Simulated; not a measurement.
Input file for the program:

Input:
```yaml
crystal:
  lattice:
    - [0.0, 3.5519006586, 3.5552734737]
    - [2.4989924559, 0.0, 3.5552734737]
    - [2.4989924559, 3.5519006586, 0.0]
  atoms:
    - { symbol: Ba, position: [0.5, 0.5, 0.5] }
kpoints:
  mp_grid: { grid: [12, 12, 12] }
basis: { xc_grid: 2 }
hamiltonian:
  xc: pbe
  pseudopotentials: { kind: paw }
scf:
  occupations: { method: gaussian, width: 0.1 }
relax:
  f_tol: 0.01
  max_steps: 60
  cell: { stress_tol: 0.004 }
output: { eigenvalues: true }
```

Output (shortened):

```
Pseudopotential: Ba, paw, valence charge 10
Functional definition: PBE
Crystal: 1 atoms, lattice volume = 63.114 Å³
Basis set: ecut = 420 eV, 1253 PW (Γ), exchange–correlation on 72×60×60 points (8 copies of the dense FFT grid, shifted against one another)
Bands: 9, of which v1, the nominal top of the filled ones, is band 5 counted from 1 (4 counted from 0)
Symmetry: 8 space group operations
Space group: Fmmm (ITA 69), of the structure as read, at distance tolerance 4.0e-5 Å
k-points: 280 of 1728
SCF iter   1: F=—  HF=-5949.543072 eV  |F-HF|=—  |Δ(HF+E_count)|=         —  Δρ=9.95e-4  dr2=9.55e-4  ethr=1.77e-3  ⟨swp⟩=7.6  Hψ=24997  notcnv=0
preconditioner: auto → Kerker (q_TF=auto, 2.007 Å⁻¹)
SCF iter   2: F=—  HF=-5949.543078 eV  |F-HF|=—  |Δ(HF+E_count)|=   6.12e-6  Δρ=7.02e-4  dr2=4.99e-4  ethr=9.55e-6  ⟨swp⟩=2.3  Hψ=5610  notcnv=0
SCF iter   3: F=—  HF=-5949.543079 eV  |F-HF|=—  |Δ(HF+E_count)|=   3.73e-7  Δρ=1.19e-4  dr2=1.16e-5  ethr=4.99e-6  ⟨swp⟩=2.9  Hψ=3920  notcnv=0
SCF iter   4: F=—  HF=-5949.543081 eV  |F-HF|=—  |Δ(HF+E_count)|=   2.75e-6  Δρ=5.49e-5  dr2=1.05e-6  ethr=1.16e-7  ⟨swp⟩=2.1  Hψ=3949  notcnv=0
iter 5 did not close the SCF: its close was put off for the readings that it lacked (scf_convergence_deferred on its scf_iter line)
SCF iter   5: F=-5949.543082 eV  HF=-5949.543082 eV  |F-HF|=1.47e-8  |Δ(HF+E_count)|=   1.10e-6  Δρ=7.51e-6  dr2=3.99e-8  ethr=1.05e-8  ⟨swp⟩=2.0  Hψ=3659  notcnv=0
SCF iter   6: F=-5949.543082 eV  HF=-5949.543082 eV  |F-HF|=1.58e-9  |Δ(HF+E_count)|=   1.94e-8  Δρ=1.44e-6  dr2=1.47e-9  ethr=3.99e-10  ⟨swp⟩=3.1  Hψ=10009  notcnv=0
SCF 1 converged in 6 iterations: F = -5949.543082 eV  dr2 = 1.47e-9
relax step   1: F+E_penalty+E_count = -5949.54308238 eV  Δ(F+E_penalty+E_count) = +0.000e0 eV  max|allowed force component| = 0.000e0 eV/Å  Δτ_max = 0.0000 Å  P = +0.021 GPa  Ω = 63.114 Å³  (6 SCF iters, dr2 threshold 1.00e-7 eV, accepted)
Crystal: 1 atoms, lattice volume = 63.152 Å³
iter 1 solved again at ethr=1.20e-9 eV; its pass at ethr=3.10e-3 eV (dr2=1.20e-7 eV) is discarded
SCF iter   1: F=—  HF=-5949.543090 eV  |F-HF|=—  |Δ(HF+E_count)|=         —  Δρ=9.24e-6  dr2=5.06e-8  ethr=1.20e-9  ⟨swp⟩=3.4  Hψ=28291  notcnv=0
preconditioner: auto → Kerker (q_TF=auto, 2.007 Å⁻¹)
SCF iter   2: F=—  HF=-5949.543090 eV  |F-HF|=—  |Δ(HF+E_count)|=   2.09e-7  Δρ=5.50e-6  dr2=1.94e-8  ethr=5.06e-10  ⟨swp⟩=1.0  Hψ=2520  notcnv=0
SCF iter   3: F=-5949.543090 eV  HF=-5949.543090 eV  |F-HF|=1.56e-10  |Δ(HF+E_count)|=   4.07e-9  Δρ=7.52e-7  dr2=5.43e-10  ethr=3.53e-11  ⟨swp⟩=3.0  Hψ=10140  notcnv=0
SCF 2 converged in 3 iterations: F = -5949.543090 eV  dr2 = 5.43e-10
relax step   2: F+E_penalty+E_count = -5949.54308963 eV  Δ(F+E_penalty+E_count) = -7.249e-6 eV  max|allowed force component| = 0.000e0 eV/Å  Δτ_max = 0.0000 Å  P = +0.016 GPa  Ω = 63.152 Å³  energy of the carried Pulay correction = -3.127e-7 eV  (3 SCF iters, …
Crystal: 1 atoms, lattice volume = 63.298 Å³
iter 1 solved again at ethr=3.25e-8 eV; its pass at ethr=3.10e-3 eV (dr2=3.25e-6 eV) is discarded
SCF iter   1: F=—  HF=-5949.543105 eV  |F-HF|=—  |Δ(HF+E_count)|=         —  Δρ=4.02e-5  dr2=1.01e-6  ethr=3.25e-8  ⟨swp⟩=3.4  Hψ=28177  notcnv=0
preconditioner: auto → Kerker (q_TF=auto, 2.006 Å⁻¹)
SCF iter   2: F=—  HF=-5949.543104 eV  |F-HF|=—  |Δ(HF+E_count)|=   1.26e-7  Δρ=2.45e-5  dr2=4.14e-7  ethr=1.01e-8  ⟨swp⟩=1.0  Hψ=2525  notcnv=0
SCF iter   3: F=—  HF=-5949.543105 eV  |F-HF|=—  |Δ(HF+E_count)|=   1.32e-7  Δρ=3.77e-6  dr2=1.50e-8  ethr=4.14e-9  ⟨swp⟩=2.9  Hψ=3954  notcnv=0
SCF iter   4: F=-5949.543105 eV  HF=-5949.543105 eV  |F-HF|=9.09e-12  |Δ(HF+E_count)|=   3.84e-9  Δρ=7.30e-7  dr2=7.00e-10  ethr=2.45e-11  ⟨swp⟩=5.7  Hψ=12848  notcnv=0
SCF 3 converged in 4 iterations: F = -5949.543105 eV  dr2 = 7.00e-10
relax step   3: F+E_penalty+E_count = -5949.54310458 eV  Δ(F+E_penalty+E_count) = -1.495e-5 eV  max|allowed force component| = 0.000e0 eV/Å  Δτ_max = 0.0000 Å  P = -0.004 GPa  Ω = 63.298 Å³  energy of the carried Pulay correction = -1.544e-6 eV  (4 SCF iters, …
Crystal: 1 atoms, lattice volume = 63.270 Å³
iter 1 solved again at ethr=2.16e-8 eV; its pass at ethr=3.10e-3 eV (dr2=2.16e-6 eV) is discarded
SCF iter   1: F=—  HF=-5949.543110 eV  |F-HF|=—  |Δ(HF+E_count)|=         —  Δρ=1.92e-5  dr2=2.65e-7  ethr=2.16e-8  ⟨swp⟩=3.2  Hψ=27678  notcnv=0
preconditioner: auto → Kerker (q_TF=auto, 2.006 Å⁻¹)
SCF iter   2: F=—  HF=-5949.543110 eV  |F-HF|=—  |Δ(HF+E_count)|=   2.46e-7  Δρ=1.25e-5  dr2=1.34e-7  ethr=2.65e-9  ⟨swp⟩=1.0  Hψ=2520  notcnv=0
SCF iter   3: F=—  HF=-5949.543110 eV  |F-HF|=—  |Δ(HF+E_count)|=   4.92e-8  Δρ=2.26e-6  dr2=3.87e-9  ethr=1.34e-9  ⟨swp⟩=2.1  Hψ=3196  notcnv=0
SCF iter   4: F=-5949.543110 eV  HF=-5949.543110 eV  |F-HF|=0.00e0  |Δ(HF+E_count)|=  6.63e-10  Δρ=3.11e-7  dr2=9.86e-11  ethr=3.67e-12  ⟨swp⟩=3.5  Hψ=10300  notcnv=0
SCF 4 converged in 4 iterations: F = -5949.543110 eV  dr2 = 9.86e-11
relax step   4: F+E_penalty+E_count = -5949.54311000 eV  Δ(F+E_penalty+E_count) = -5.423e-6 eV  max|allowed force component| = 0.000e0 eV/Å  Δτ_max = 0.0000 Å  P =  0.000 GPa  Ω = 63.270 Å³  energy of the carried Pulay correction = -1.308e-6 eV  (4 SCF iters, …
Crystal: 1 atoms, lattice volume = 63.267 Å³
iter 1 solved again at ethr=1.01e-8 eV; its pass at ethr=3.10e-3 eV (dr2=1.01e-6 eV) is discarded
SCF iter   1: F=—  HF=-5949.543111 eV  |F-HF|=—  |Δ(HF+E_count)|=         —  Δρ=1.20e-5  dr2=1.04e-7  ethr=1.01e-8  ⟨swp⟩=3.4  Hψ=27792  notcnv=0
preconditioner: auto → Kerker (q_TF=auto, 2.006 Å⁻¹)
SCF iter   2: F=—  HF=-5949.543111 eV  |F-HF|=—  |Δ(HF+E_count)|=   1.77e-7  Δρ=7.94e-6  dr2=5.47e-8  ethr=1.04e-9  ⟨swp⟩=1.0  Hψ=2520  notcnv=0
SCF iter   3: F=—  HF=-5949.543111 eV  |F-HF|=—  |Δ(HF+E_count)|=   2.05e-8  Δρ=1.49e-6  dr2=1.20e-9  ethr=5.47e-10  ⟨swp⟩=2.1  Hψ=3443  notcnv=0
SCF iter   4: F=—  HF=-5949.543111 eV  |F-HF|=—  |Δ(HF+E_count)|=  3.53e-10  Δρ=1.95e-7  dr2=4.08e-11  ethr=1.20e-11  ⟨swp⟩=2.6  Hψ=3917  notcnv=0
SCF iter   5: F=—  HF=-5949.543111 eV  |F-HF|=—  |Δ(HF+E_count)|=    0.00e0  Δρ=6.49e-8  dr2=3.90e-12  ethr=4.08e-13 (applied; sched 1.00e-12)  ⟨swp⟩=2.0  Hψ=3881  notcnv=0
SCF iter   6: F=-5949.543111 eV  HF=-5949.543111 eV  |F-HF|=3.64e-12  |Δ(HF+E_count)|=    0.00e0  Δρ=1.10e-8  dr2=7.76e-14  ethr=1.00e-12  ⟨swp⟩=3.2  Hψ=10418  notcnv=0
SCF 5 converged in 6 iterations: F = -5949.543111 eV  dr2 = 7.76e-14
relax step   5: F+E_penalty+E_count = -5949.54311096 eV  Δ(F+E_penalty+E_count) = -9.567e-7 eV  max|allowed force component| = 0.000e0 eV/Å  Δτ_max = 0.0000 Å  P =  0.000 GPa  Ω = 63.267 Å³  energy of the carried Pulay correction = -1.281e-6 eV  (6 SCF iters, accepted)
Crystal: 1 atoms, lattice volume = 63.267 Å³
iter 1 solved again at ethr=1.13e-8 eV; its pass at ethr=3.10e-3 eV (dr2=1.13e-6 eV) is discarded
SCF iter   1: F=—  HF=-5949.543113 eV  |F-HF|=—  |Δ(HF+E_count)|=         —  Δρ=1.17e-6  dr2=1.10e-10  ethr=1.13e-8  ⟨swp⟩=3.3  Hψ=33874  notcnv=0
preconditioner: auto → Kerker (q_TF=auto, 2.006 Å⁻¹)
SCF iter   2: F=—  HF=-5949.543112 eV  |F-HF|=—  |Δ(HF+E_count)|=   1.66e-7  Δρ=6.23e-7  dr2=3.13e-11  ethr=1.10e-12  ⟨swp⟩=3.0  Hψ=5096  notcnv=0
SCF iter   3: F=—  HF=-5949.543112 eV  |F-HF|=—  |Δ(HF+E_count)|=  1.63e-10  Δρ=8.88e-8  dr2=1.02e-12  ethr=3.13e-13 (applied; sched 1.00e-12)  ⟨swp⟩=2.0  Hψ=3932  notcnv=0
SCF iter   4: F=—  HF=-5949.543112 eV  |F-HF|=—  |Δ(HF+E_count)|=  3.64e-12  Δρ=1.94e-8  dr2=2.40e-13  ethr=1.00e-12  ⟨swp⟩=5.8  Hψ=12155  notcnv=0
SCF iter   5: F=-5949.543112 eV  HF=-5949.543112 eV  |F-HF|=9.09e-13  |Δ(HF+E_count)|=  1.82e-12  Δρ=1.99e-9  dr2=3.02e-15  ethr=1.00e-12  ⟨swp⟩=4.1  Hψ=7941  notcnv=0
SCF 6 converged in 5 iterations: F = -5949.543112 eV  dr2 = 3.02e-15
relax step   6: F+E_penalty+E_count = -5949.54311246 eV  Δ(F+E_penalty+E_count) = -1.506e-6 eV  max|allowed force component| = 0.000e0 eV/Å  Δτ_max = 0.0000 Å  P =  0.000 GPa  Ω = 63.267 Å³  stress off target by 2.47e-4 GPa  SCF on the basis re-selected at …
basis re-selected at this cell: Δ(F+E_penalty+E_count) = -1.506e-6 eV, ΔP =  0.000 GPa vs the last step
SCF converged after 5 iterations
Stability not checked: this state was not tested for a lower state beside it, because too few of the mixer's solves of this state at the end of the SCF gave a …
Free energy (F): -5949.543112 eV
Harris-Foulkes:  -5949.543112 eV  (|F-HF|=9.09e-13)
Internal energy: -5949.536675 eV  (E = F + TS)
E sigma→0 (E₀):  -5949.539894 eV
Entropy (-TS):   -0.006437 eV (-6.437 meV/atom)
Fermi energy:    5.797536 eV
--- Per-component energies (eV) ---
  E_band       = -85.281191
  E_kinetic    = 166.350847
  E_local      = -378.102908  (includes V_loc(G=0)·N_el)
  E_nonlocal   = 57.089346
  E_hartree    = 119.344139
  E_xc         = -166.484569
  E_vxc        = -133.541443  (∫ρ·V_xc dr)
  E_paw        = -5225.823622  (= ΣΔE_a)
  E_vpaw       = -35.765308  (= ΣTr[D̂ρ^β])
  E_aug_tail   = -0.000002  (compensation charges beyond the density's cutoff)
  E_ewald      = -521.909905
  E_smearing   = -0.006437  (= −TS)
  E_closure    = 0.000000  (closes the sum)
  Σ components = -5949.543112   (vs F -5949.543112, Δ=0.00e0)
  [band-id]    e_kinetic+e_local+e_nonlocal+2·e_hartree+e_vxc+e_vpaw+e_augmentation_tail = -85.281191   (vs E_band -85.281191, Δ=4.19e-7)
--- Forces (eV/Å), atoms counted from 1 ---
  atom   1  Ba     0.00000000     0.00000000     0.00000000
  max |Σ_I F_I| component: 0.0 eV/Å
--- Stress (GPa, compression-positive) ---
       -0.000012       0.000000       0.000000
        0.000000       0.000103       0.000000
        0.000000       0.000000      -0.000247
  P = ⅓ Tr σ = -0.0001 GPa (-0.001 kbar)
--- Band table (eV; the first three rows and the last of 280) ---
  k-point 0: bands = ["-23.0725", "-8.0262", "-8.0262", "-8.0262", "3.0638", "7.6354", "7.6354", "7.6356", "9.0300"]
  k-point 1: bands = ["-23.0697", "-8.0589", "-8.0363", "-8.0264", "3.1931", "7.5228", "7.5687", "7.7599", "8.8250"]
  k-point 2: bands = ["-23.0619", "-8.1463", "-8.0635", "-8.0270", "3.5555", "7.2584", "7.2988", "8.1261", "8.6605"]
  k-point 279: bands = ["-23.0299", "-8.4801", "-8.1723", "-8.0293", "4.9212", "6.5017", "7.0233", "8.9986", "9.5767"]
--- Relaxed structure (5 steps of the walk, 5 accepted, 1 SCFs on fresh bases) ---
  F+E_penalty+E_count = -5949.54311246 eV   max|allowed force component| = 0.000e0 eV/Å   (the final SCF, on the basis selected at the relaxed cell)
  cell:  # Å, volume = 63.2672 Å³
    - [0.0, 3.549926476377453, 3.5499878888385283]
    - [2.510165298628287, -4.031020921879935e-19, 3.5499878888385283]
    - [2.510165298628287, 3.549926476377453, -4.0271967749232533e-19]
  atoms:
    - { symbol: Ba, position: [0.5, 0.5, 0.4999999999999999] }
```

Cost: around 60 core-seconds (rough) on shared cores.

The start is a slightly distorted bcc cell (space group Fmmm). The PBE relaxation took it to bcc (W type, Im-3m) within its tolerances. Spin–orbit coupling is left out wherever it is not named.

Potentials: the later of the program's two PAW sets.

The program is a plane-wave DFT code.
